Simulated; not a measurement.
Ga2Pt (fluorite type, space group Fm-3m)

```xyz
3
Lattice="0.0000 3.0045 3.0045 3.0045 0.0000 3.0045 3.0045 3.0045 0.0000" Properties=species:S:1:pos:R:3 pbc="T T T"
Ga     4.5067     4.5067     4.5067
Ga     1.5022     1.5022     1.5022
Pt     0.0000     0.0000     0.0000
```

This relaxed cell (volume V₀) is scaled evenly in all directions, its shape held. Symmetry pins the atoms to their sites.

Level of theory: PBE (plane waves to 420 eV, PAW, scalar-relativistic). k mesh 13×13×13 (Γ-centred), Fermi-Dirac smearing 0.05 eV. Energies are smeared free energies. Compression counts positive. Ga2Pt is run without spin polarisation. Ga2Pt was relaxed with its symmetry unable to fall. Spin-orbit coupling is left out, though Pt is heavy. This is a high-temperature form of Ga2Pt. ΔE is measured from the relaxed starting cell. The last digit holds for this mesh only.

```json
[
 {"V (Å³/atom)": "16.273", "ΔE (meV/atom)": "79.0"},
 {"V (Å³/atom)": "16.574", "ΔE (meV/atom)": "52.7"},
 {"V (Å³/atom)": "16.875", "ΔE (meV/atom)": "32.4"},
 {"V (Å³/atom)": "17.177", "ΔE (meV/atom)": "17.5"},
 {"V (Å³/atom)": "17.478", "ΔE (meV/atom)": "7.4"},
 {"V (Å³/atom)": "17.779", "ΔE (meV/atom)": "1.8"},
 {"V (Å³/atom)": "18.081", "ΔE (meV/atom)": "0.0"},
 {"V (Å³/atom)": "18.382", "ΔE (meV/atom)": "1.6"},
 {"V (Å³/atom)": "18.683", "ΔE (meV/atom)": "6.3"},
 {"V (Å³/atom)": "18.985", "ΔE (meV/atom)": "13.5"},
 {"V (Å³/atom)": "19.286", "ΔE (meV/atom)": "23.0"},
 {"V (Å³/atom)": "19.587", "ΔE (meV/atom)": "34.5"},
 {"V (Å³/atom)": "19.889", "ΔE (meV/atom)": "withheld"}
]
```

### Question
Fit a third-order Birch-Murnaghan form (E₀, V₀, B₀, B₀′ free) to the given rows and predict ΔE at V = 19.889.

### Answer
Least squares on the 12 given rows: ΔE = E₀ + (9V₀B₀/16)·y²·[2 + (B₀′ − 4)y], y = (V₀/V)^(2/3) − 1, with V₀ = 18.085 Å³/atom, B₀ = 107.8 GPa (160.2 GPa = 1 eV/Å³; the term in eV is multiplied by 1000), B₀′ = 6.34, E₀ = 0.05 meV/atom; root-mean-square residual 0.07 meV/atom. At 19.889 the fit gives 48.0 meV/atom; the calculation gives 47.8 meV/atom, so the extrapolation is off by 0.2 (+0.4 %). For the pressure the fit gives -7.6 GPa against the computed -7.5 GPa.

(Under strain, the slope of the energy per volume gives the stress and its curvature an elastic modulus.)
